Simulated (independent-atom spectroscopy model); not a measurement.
Simulated microprobe data: single-scattering Monte Carlo (8000 tracks, Dirac elastic cross sections, Joy-Luo stopping), k-ratios against notional pure-element standards, absorption on the way out, no fluorescence or Coster-Kronig feeding. H to Be give no line.

Problem. At 25 keV and take-off angle 52.5° a compound of density 2.834 g/cm³ gives the k-ratios Cr Kα 0.292, Cl Kα 0.639. It holds only these elements. What is its simplest formula?

Solution. The composition follows by iterating the matrix correction: CrCl₃, with mass fractions Cr 32.8 %, Cl 67.2 %. The matrix corrections, mass fraction over k-ratio, are Cr 1.12, Cl 1.05; the escaping fractions of the generated X-rays are Cr 0.89, Cl 0.83.

Run: 1.1 s of CPU time on 1 thread of Intel(R) Xeon(R) Processor @ 2.60GHz (shared host), peak memory 0.87 GiB. The time includes the standards where they had not yet been cached.
